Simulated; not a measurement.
Given:

Cr2C:
```cif
data_C2Cr4
_chemical_formula_sum 'Cr4 C2'
_space_group_name_H-M_alt 'P4/nmm :1'
_space_group_IT_number 129
_space_group_name_Hall 'P 4ab 2ab -1ab'
_cell_length_a 3.07723
_cell_length_b 3.07723
_cell_length_c 5.62602
_cell_angle_alpha 90.000
_cell_angle_beta 90.000
_cell_angle_gamma 90.000
loop_
_space_group_symop_operation_xyz
  'x, y, z'
  '-y+1/2, x+1/2, z'
  '-x, -y, z'
  'y+1/2, -x+1/2, z'
  'x+1/2, -y+1/2, -z'
  '-y, -x, -z'
  '-x+1/2, y+1/2, -z'
  'y, x, -z'
  '-x+1/2, -y+1/2, -z'
  'y, -x, -z'
  'x+1/2, y+1/2, -z'
  '-y, x, -z'
  '-x, y, z'
  'y+1/2, x+1/2, z'
  'x, -y, z'
  '-y+1/2, -x+1/2, z'
loop_
_atom_site_label
_atom_site_type_symbol
_atom_site_symmetry_multiplicity
_atom_site_Wyckoff_symbol
_atom_site_fract_x
_atom_site_fract_y
_atom_site_fract_z
_atom_site_occupancy
Cr1 Cr 2 a 0.00000 0.00000 0.00000 1
Cr2 Cr 2 c 0.50000 0.00000 0.35570 1
C1 C 2 c 0.00000 0.50000 0.28295 1
```

This is the PBEsol-relaxed structure.

Task: All from plane-wave PAW PBEsol, unless another level is named. Give the electronic character.

Result: metallic (no gap).

Task: Predict the formation energy from the elements (no fitted shifts).

Result: 0.15 eV/atom.

Task: Next, the density of states at the Fermi level?

Result: 0.79 states/eV per atom (mean over ±0.08 eV).

The cell is a constructed one: a structure type filled with these elements; neither database checked (COD, Materials Project) lists it. Whether it is the stable phase at ambient conditions was not checked. The PBEsol relaxation kept the symmetry of its start; of distortions, only those at the zone centre were tested. The workflow began spin-polarised and lost its moments. The references are the lowest solids computed at this level, not always the standard phases.

Potentials: the earlier of the program's two PAW sets. The files were generated under PBE; for other functionals the program regenerates the frozen cores, and for LDA and PBEsol the local potential too.
